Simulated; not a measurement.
Input file for the program:

Input:
```yaml
crystal:
  lattice:
    - [-1.9836089749, 1.9836089749, 8.2621915957]
    - [1.9836089749, -1.9836089749, 8.2621915957]
    - [1.9836089749, 1.9836089749, -8.2621915957]
  atoms:
    - { symbol: Y, position: [0.5, 0.5, 0.0] }
    - { symbol: Y, position: [0.25, 0.75, 0.5] }
    - { symbol: Ge, position: [0.8282983174, 0.3282983174, 0.5] }
    - { symbol: Ge, position: [0.0782983174, 0.0782983174, 0.0] }
    - { symbol: Ge, position: [0.9217016826, 0.9217016826, 0.0] }
    - { symbol: Ge, position: [0.6717016826, 0.1717016826, 0.5] }
kpoints:
  mp_grid: { grid: [14, 14, 14] }
hamiltonian:
  xc: r2scan
  pseudopotentials: { kind: paw }
scf:
  occupations: { method: gaussian, width: 0.05 }
relax:
  f_tol: 0.01
  max_steps: 60
  cell: { stress_tol: 0.008 }
output: { eigenvalues: true }
```

Output (shortened):

```
basis.fft_grid_basis auto: the FFT boxes are laid along the combinations [[1, 0, 1], [0, 1, 1], [0, 0, 1]] of the cell's own vectors, 3.967, 3.967 and 8.725 Å …
Pseudopotential: Y, paw, valence charge 11
Pseudopotential: Ge, paw, valence charge 14
Functional definition: r2SCAN
Crystal: 6 atoms, lattice volume = 130.037 Å³
Basis set: ecut = 500 eV, 3295 PW (Γ), FFT grids on a1+a3, a2+a3, a3, exchange–correlation on 120×120×256 points (64 copies of the dense FFT grid, shifted against one another)
Bands: 47, of which v1, the nominal top of the filled ones, is band 39 counted from 1 (38 counted from 0)
Symmetry: 16 space group operations
Space group: I41/amd (ITA 141), of the structure as read, at distance tolerance 5.1e-5 Å
k-points: 244 of 2744
SCF iter   1: F=—  HF=-24934.439553 eV  |F-HF|=—  |Δ(HF+E_count)|=         —  Δρ=7.56e-3  dr2=1.15e-1  dr2_τ=1.50e-2  ethr=1.77e-3  ⟨swp⟩=6.3  Hψ=40486  notcnv=0  defer=32
preconditioner: auto → Kerker (q_TF=auto, 2.506 Å⁻¹)
SCF iter   2: F=—  HF=-24934.517825 eV  |F-HF|=—  |Δ(HF+E_count)|=   7.83e-2  Δρ=4.43e-3  dr2=5.21e-2  dr2_τ=3.71e-4  ethr=1.48e-4  ⟨swp⟩=2.1  Hψ=23791  notcnv=0  defer=640
SCF iter   3: F=—  HF=-24934.511887 eV  |F-HF|=—  |Δ(HF+E_count)|=   5.94e-3  Δρ=2.22e-3  dr2=1.28e-2  dr2_τ=3.01e-4  ethr=6.67e-5  ⟨swp⟩=2.0  Hψ=13299  notcnv=0  defer=640
SCF iter   4: F=—  HF=-24934.510708 eV  |F-HF|=—  |Δ(HF+E_count)|=   1.18e-3  Δρ=5.35e-4  dr2=3.47e-4  dr2_τ=1.83e-5  ethr=1.64e-5  ⟨swp⟩=2.0  Hψ=14873  notcnv=0  defer=640
SCF iter   5: F=—  HF=-24934.510889 eV  |F-HF|=—  |Δ(HF+E_count)|=   1.81e-4  Δρ=1.53e-4  dr2=5.49e-5  dr2_τ=1.55e-6  ethr=4.45e-7  ⟨swp⟩=2.0  Hψ=14975  notcnv=0  defer=640
SCF iter   6: F=—  HF=-24934.510915 eV  |F-HF|=—  |Δ(HF+E_count)|=   2.51e-5  Δρ=4.44e-5  dr2=5.60e-6  dr2_τ=5.70e-8  ethr=7.04e-8  ⟨swp⟩=2.0  Hψ=15560  notcnv=0  defer=640
SCF iter   7: F=—  HF=-24934.510915 eV  |F-HF|=—  |Δ(HF+E_count)|=   3.55e-7  Δρ=9.59e-6  dr2=2.33e-7  dr2_τ=4.27e-9  ethr=7.18e-9  ⟨swp⟩=2.0  Hψ=13530  notcnv=0  defer=640
SCF iter   8: F=-24934.510915 eV  HF=-24934.510915 eV  |F-HF|=7.88e-9  |Δ(HF+E_count)|=   9.00e-8  Δρ=2.70e-6  dr2=1.32e-8  dr2_τ=5.60e-10  ethr=1.28e-10  ⟨swp⟩=9.6  Hψ=42660  notcnv=0
SCF 1 converged in 8 iterations: F = -24934.510915 eV  dr2 = 1.32e-8
relax step   1: F+E_penalty+E_count = -24934.51091506 eV  Δ(F+E_penalty+E_count) = +0.000e0 eV  max|allowed force component| = 6.020e-3 eV/Å  Δτ_max = 0.0000 Å  P = -0.103 GPa  Ω = 130.037 Å³  (8 SCF iters, dr2 threshold 1.00e-7 eV, accepted)
Crystal: 6 atoms, lattice volume = 129.908 Å³
iter 1 solved again at ethr=4.17e-8 eV; its pass at ethr=3.10e-3 eV (dr2=3.25e-5 eV) is discarded
SCF iter   1: F=—  HF=-24934.511021 eV  |F-HF|=—  |Δ(HF+E_count)|=         —  Δρ=1.47e-4  dr2=3.96e-5  dr2_τ=1.32e-4  ethr=4.17e-8  ⟨swp⟩=3.0  Hψ=54880  notcnv=0
preconditioner: auto → Kerker (q_TF=auto, 2.506 Å⁻¹)
SCF iter   2: F=—  HF=-24934.511256 eV  |F-HF|=—  |Δ(HF+E_count)|=   2.35e-4  Δρ=9.01e-5  dr2=1.42e-5  dr2_τ=2.36e-7  ethr=4.17e-8  ⟨swp⟩=2.0  Hψ=20991  notcnv=0
SCF iter   3: F=—  HF=-24934.511256 eV  |F-HF|=—  |Δ(HF+E_count)|=   3.37e-7  Δρ=2.88e-5  dr2=2.11e-6  dr2_τ=1.44e-7  ethr=1.81e-8  ⟨swp⟩=2.4  Hψ=16635  notcnv=0
SCF iter   4: F=—  HF=-24934.511256 eV  |F-HF|=—  |Δ(HF+E_count)|=   5.44e-8  Δρ=1.64e-5  dr2=4.79e-7  dr2_τ=2.51e-8  ethr=2.71e-9  ⟨swp⟩=2.0  Hψ=20490  notcnv=0
SCF iter   5: F=-24934.511256 eV  HF=-24934.511256 eV  |F-HF|=2.04e-9  |Δ(HF+E_count)|=   6.33e-8  Δρ=9.54e-6  dr2=1.55e-7  dr2_τ=4.93e-9  ethr=2.76e-10  ⟨swp⟩=4.4  Hψ=35256  notcnv=0
SCF 2 converged in 5 iterations: F = -24934.511256 eV  dr2 = 1.55e-7
relax step   2: F+E_penalty+E_count = -24934.51125568 eV  Δ(F+E_penalty+E_count) = -3.406e-4 eV  max|allowed force component| = 1.180e-4 eV/Å  Δτ_max = 0.0009 Å  P = -0.036 GPa  Ω = 129.908 Å³  energy of the carried Pulay correction = +3.740e-5 eV  (5 SCF …
Crystal: 6 atoms, lattice volume = 129.814 Å³
iter 1 solved again at ethr=3.30e-9 eV; its pass at ethr=3.10e-3 eV (dr2=2.57e-6 eV) is discarded
SCF iter   1: F=—  HF=-24934.511268 eV  |F-HF|=—  |Δ(HF+E_count)|=         —  Δρ=3.15e-5  dr2=3.17e-6  dr2_τ=1.01e-5  ethr=3.30e-9  ⟨swp⟩=2.0  Hψ=49449  notcnv=0
preconditioner: auto → Kerker (q_TF=auto, 2.506 Å⁻¹)
SCF iter   2: F=—  HF=-24934.511289 eV  |F-HF|=—  |Δ(HF+E_count)|=   2.11e-5  Δρ=1.75e-5  dr2=7.84e-7  dr2_τ=2.05e-8  ethr=3.30e-9  ⟨swp⟩=2.0  Hψ=21001  notcnv=0
SCF iter   3: F=—  HF=-24934.511289 eV  |F-HF|=—  |Δ(HF+E_count)|=   8.72e-8  Δρ=4.53e-6  dr2=3.37e-8  dr2_τ=5.23e-9  ethr=1.01e-9  ⟨swp⟩=2.0  Hψ=13862  notcnv=0
SCF iter   4: F=-24934.511289 eV  HF=-24934.511289 eV  |F-HF|=2.30e-9  |Δ(HF+E_count)|=   9.44e-9  Δρ=1.78e-6  dr2=3.20e-9  dr2_τ=3.06e-10  ethr=6.59e-12  ⟨swp⟩=4.6  Hψ=35885  notcnv=0
SCF 3 converged in 4 iterations: F = -24934.511289 eV  dr2 = 3.20e-9
relax step   3: F+E_penalty+E_count = -24934.51128905 eV  Δ(F+E_penalty+E_count) = -3.337e-5 eV  max|allowed force component| = 1.383e-3 eV/Å  Δτ_max = 0.0000 Å  P = +0.020 GPa  Ω = 129.814 Å³  energy of the carried Pulay correction = +6.570e-5 eV  (4 SCF …
Crystal: 6 atoms, lattice volume = 129.847 Å³
iter 1 solved again at ethr=8.73e-10 eV; its pass at ethr=3.10e-3 eV (dr2=6.81e-7 eV) is discarded
SCF iter   1: F=—  HF=-24934.511279 eV  |F-HF|=—  |Δ(HF+E_count)|=         —  Δρ=1.55e-5  dr2=8.56e-7  dr2_τ=1.44e-6  ethr=8.73e-10  ⟨swp⟩=2.4  Hψ=49266  notcnv=0
preconditioner: auto → Kerker (q_TF=auto, 2.506 Å⁻¹)
SCF iter   2: F=—  HF=-24934.511282 eV  |F-HF|=—  |Δ(HF+E_count)|=   2.69e-6  Δρ=8.60e-6  dr2=2.27e-7  dr2_τ=3.52e-9  ethr=8.73e-10  ⟨swp⟩=2.0  Hψ=20985  notcnv=0
SCF iter   3: F=—  HF=-24934.511282 eV  |F-HF|=—  |Δ(HF+E_count)|=   3.92e-8  Δρ=2.60e-6  dr2=2.28e-8  dr2_τ=6.66e-10  ethr=2.91e-10  ⟨swp⟩=2.0  Hψ=13526  notcnv=0
SCF iter   4: F=—  HF=-24934.511282 eV  |F-HF|=—  |Δ(HF+E_count)|=   2.70e-9  Δρ=1.16e-6  dr2=3.50e-9  dr2_τ=7.96e-11  ethr=2.92e-11  ⟨swp⟩=2.3  Hψ=15621  notcnv=0
SCF iter   5: F=-24934.511282 eV  HF=-24934.511282 eV  |F-HF|=3.75e-10  |Δ(HF+E_count)|=  6.08e-10  Δρ=4.78e-7  dr2=3.41e-10  dr2_τ=2.00e-11  ethr=1.63e-12  ⟨swp⟩=4.0  Hψ=35313  notcnv=0
SCF 4 converged in 5 iterations: F = -24934.511282 eV  dr2 = 3.41e-10
relax step   4: F+E_penalty+E_count = -24934.51128167 eV  Δ(F+E_penalty+E_count) = +7.375e-6 eV  max|allowed force component| = 1.727e-5 eV/Å  Δτ_max = 0.0001 Å  P = +0.000 GPa  Ω = 129.847 Å³  energy of the carried Pulay correction = +5.587e-5 eV  (5 SCF …
Crystal: 6 atoms, lattice volume = 129.847 Å³
iter 1 solved again at ethr=2.19e-8 eV; its pass at ethr=3.10e-3 eV (dr2=1.71e-5 eV) is discarded
SCF iter   1: F=—  HF=-24934.511226 eV  |F-HF|=—  |Δ(HF+E_count)|=         —  Δρ=3.95e-6  dr2=2.60e-9  dr2_τ=1.61e-8  ethr=2.19e-8  ⟨swp⟩=4.4  Hψ=73602  notcnv=0
preconditioner: auto → Kerker (q_TF=auto, 2.506 Å⁻¹)
SCF iter   2: F=—  HF=-24934.511225 eV  |F-HF|=—  |Δ(HF+E_count)|=   4.02e-7  Δρ=2.22e-6  dr2=1.18e-9  dr2_τ=7.62e-10  ethr=3.33e-12  ⟨swp⟩=2.8  Hψ=24271  notcnv=0
SCF iter   3: F=—  HF=-24934.511225 eV  |F-HF|=—  |Δ(HF+E_count)|=   1.83e-9  Δρ=7.84e-7  dr2=2.35e-10  dr2_τ=8.87e-11  ethr=1.52e-12  ⟨swp⟩=2.0  Hψ=15421  notcnv=0
SCF iter   4: F=—  HF=-24934.511225 eV  |F-HF|=—  |Δ(HF+E_count)|=  2.40e-10  Δρ=1.25e-7  dr2=3.77e-11  dr2_τ=7.04e-13  ethr=1.00e-12  ⟨swp⟩=2.3  Hψ=20645  notcnv=0
SCF iter   5: F=—  HF=-24934.511225 eV  |F-HF|=—  |Δ(HF+E_count)|=  1.82e-11  Δρ=4.14e-8  dr2=3.31e-12  dr2_τ=1.04e-13  ethr=1.00e-12  ⟨swp⟩=1.0  Hψ=11468  notcnv=0
SCF iter   6: F=-24934.511225 eV  HF=-24934.511225 eV  |F-HF|=0.00e0  |Δ(HF+E_count)|=  1.09e-11  Δρ=9.16e-9  dr2=1.39e-13  dr2_τ=1.19e-14  ethr=1.00e-12  ⟨swp⟩=5.1  Hψ=37306  notcnv=0
SCF 5 converged in 6 iterations: F = -24934.511225 eV  dr2 = 1.39e-13
relax step   5: F+E_penalty+E_count = -24934.51122515 eV  Δ(F+E_penalty+E_count) = +5.653e-5 eV  max|allowed force component| = 2.232e-5 eV/Å  Δτ_max = 0.0000 Å  P =  0.000 GPa  Ω = 129.847 Å³  stress off target by 7.26e-4 GPa  SCF on the basis re-selected at …
basis re-selected at this cell: Δ(F+E_penalty+E_count) = +5.653e-5 eV, ΔP =  0.000 GPa vs the last step
the relaxation is at rest under the 16 symmetry operations that the run kept from its start: a minimum is not shown …
SCF converged after 6 iterations
Stability not checked: this state was not tested for a lower state beside it, because too few of the mixer's solves of this state at the end of the SCF gave a …
Free energy (F): -24934.511225 eV
Harris-Foulkes:  -24934.511225 eV  (|F-HF|=0.00e0)
Internal energy: -24934.509074 eV  (E = F + TS)
E sigma→0 (E₀):  -24934.510150 eV
Entropy (-TS):   -0.002151 eV (-0.358 meV/atom)
Fermi energy:    11.483373 eV
--- Per-component energies (eV) ---
  E_band       = -689.858106
  E_kinetic    = 1056.252949
  E_local      = -10451.319768  (includes V_loc(G=0)·N_el)
  E_nonlocal   = 1774.515660
  E_hartree    = 4502.127727
  E_xc         = -616.248360
  E_vxc        = -721.404614  (∫ρ·V_xc dr)
  E_paw        = -13814.537266  (= ΣΔE_a)
  E_vpaw       = -1392.170632  (= ΣTr[D̂ρ^β])
  E_aug_tail   = 0.000080  (compensation charges beyond the density's cutoff)
  E_vtau       = 40.012774  (kinetic-family band-sum trace: ∫τ·v_τ [+ j·A + Jᵃ·Aᵃ] dr)
  E_ewald      = -7380.649127
  E_core_change = -4.650970  (= ΣΔE_core)
  E_smearing   = -0.002151  (= −TS)
  E_closure    =  0.000000  (closes the sum)
  Σ components = -24934.511225   (vs F -24934.511225, Δ=0.00e0)
  [band-id]    e_kinetic+e_local+e_nonlocal+2·e_hartree+e_vxc+e_vpaw+e_augmentation_tail+e_vtau = -689.858096   (vs E_band -689.858106, Δ=9.86e-6)
--- Forces (eV/Å), atoms counted from 1 ---
  atom   1  Y      0.00000000     0.00000000     0.00000000
  atom   2  Y      0.00000000     0.00000000     0.00000000
  atom   3  Ge     0.00000000     0.00000000     0.00002232
  atom   4  Ge     0.00000000     0.00000000     0.00002232
  atom   5  Ge     0.00000000     0.00000000    -0.00002232
  atom   6  Ge     0.00000000     0.00000000    -0.00002232
  max |Σ_I F_I| component: 3.49e-17 eV/Å
--- Stress (GPa, compression-positive) ---
        0.000210       0.000000       0.000000
        0.000000       0.000210       0.000000
        0.000000       0.000000      -0.000726
  P = ⅓ Tr σ = -0.0001 GPa (-0.001 kbar)
--- Band table (eV; the first three rows and the last of 244) ---
  k-point 0: bands = ["-33.1784", "-33.1766", "-13.9153", "-13.9153", "-13.9090", "-13.7922", "-13.7793", "-13.7420", "-13.7420", "-13.7282", "-13.7173", "-13.7114", "-13.7081", "-13.6817", "-13.6817", "-13.6227", "-13.6220", "-13.6204", "-13.6204", …
  k-point 1: bands = ["-33.1777", "-33.1760", "-13.9162", "-13.9146", "-13.9036", "-13.7928", "-13.7755", "-13.7454", "-13.7431", "-13.7277", "-13.7222", "-13.7136", "-13.7106", "-13.6793", "-13.6773", "-13.6285", "-13.6278", "-13.6172", "-13.6151", …
  k-point 2: bands = ["-33.1757", "-33.1742", "-13.9152", "-13.9120", "-13.8922", "-13.7947", "-13.7649", "-13.7543", "-13.7485", "-13.7303", "-13.7273", "-13.7185", "-13.7167", "-13.6734", "-13.6702", "-13.6346", "-13.6342", "-13.6181", "-13.6092", …
  k-point 243: bands = ["-33.1775", "-33.1775", "-13.9157", "-13.9157", "-13.8751", "-13.8751", "-13.7247", "-13.7247", "-13.7232", "-13.7232", "-13.7129", "-13.7129", "-13.7092", "-13.7092", "-13.6763", "-13.6763", "-13.6181", "-13.6181", "-13.6112", …
--- Relaxed structure (4 steps of the walk, 4 accepted, 1 SCFs on fresh bases) ---
  F+E_penalty+E_count = -24934.51122515 eV   max|allowed force component| = 2.232e-5 eV/Å   (the final SCF, on the basis selected at the relaxed cell)
  cell:  # Å, volume = 129.8467 Å³
    - [-1.9847144406168442, 1.9847144406168442, 8.240901514108835]
    - [1.9847144406168442, -1.9847144406168442, 8.240901514108835]
    - [1.9847144406168442, 1.9847144406168442, -8.240901514108835]
  atoms:
    - { symbol: Y, position: [0.49999999999999994, 0.49999999999999994, 0.0] }
    - { symbol: Y, position: [0.24999999999999997, 0.75, 0.5] }
    - { symbol: Ge, position: [0.8283535385163503, 0.3283535385163503, 0.49999999999999994] }
    - { symbol: Ge, position: [0.07835353851635034, 0.07835353851635034, 0.0] }
    - { symbol: Ge, position: [0.9216464614836495, 0.9216464614836495, 0.0] }
    - { symbol: Ge, position: [0.6716464614836496, 0.1716464614836496, 0.5] }
```

Cost: roughly 15 core-minutes on shared cores.

Space group I4_1/amd. The workflow started from a Materials Project entry (that database holds measured and hypothetical structures alike); the Crystallography Open Database copy checked does not list it. Its standing as an ambient phase is unchecked. Symmetry was held in the r²SCAN relaxation; whether a distortion lowers the energy is not shown. No spin polarisation was allowed. Scalar-relativistic: spin–orbit coupling is off unless named, which matters more the heavier the elements.

Potentials: the later of the program's two PAW sets.

The program is a plane-wave DFT code.
